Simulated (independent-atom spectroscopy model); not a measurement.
# X-ray reflectivity of Si / Al₂O₃ / La / SiC

Simulated: specular X-ray reflectivity by Parratt recursion with Névot-Croce roughness and Henke factors; no beam divergence or background; θ is the grazing angle of incidence, not 2θ. Photon energy 10000 eV; layers from the top.

```
layer  density (g/cm³)  thickness (nm)  roughness of its top (nm)
   Si             2.31            48.1                       0.11
Al₂O₃             3.69            34.1                       0.92
   La             5.47            50.6                          1
  SiC             3.21       substrate                       0.23
```

(θ (°), log₁₀ R): (0.060, 0.00), (0.070, -0.01), (0.080, -0.01), (0.090, -0.01), (0.100, -0.01), (0.110, -0.01), (0.120, -0.01), (0.130, -0.01), (0.140, -0.02), (0.150, -0.02), (0.160, -0.03), (0.170, -0.04), (0.180, -0.09), (0.190, -0.75), (0.200, -0.11), (0.210, -0.23), (0.220, -0.24), (0.230, -0.25), (0.240, -0.72), (0.250, -0.78), (0.260, -1.17), (0.270, -1.13), (0.280, -1.81), (0.290, -1.44), (0.300, -1.32), (0.310, -2.37), (0.320, -2.11), (0.330, -1.66), (0.340, -1.78), (0.350, -2.32), (0.360, -1.93), (0.370, -2.43), (0.380, -3.38), (0.390, -2.44), (0.400, -1.88), (0.410, -2.18), (0.420, -2.55), (0.430, -2.82), (0.440, -2.83), (0.450, -2.92), (0.460, -3.05), (0.470, -2.30), (0.480, -2.45), (0.490, -2.62), (0.500, -3.17), (0.510, -3.28), (0.520, -2.81), (0.530, -3.41), (0.540, -2.80), (0.550, -2.85)

The reflectivity stays below one half from 0.24° on. Away from its ends the grid shows 9 minima deeper than 0.02 in log₁₀ R, and log₁₀ R is -2.9 at 0.55°. Above the critical angle this step would barely resolve the fastest fringes.
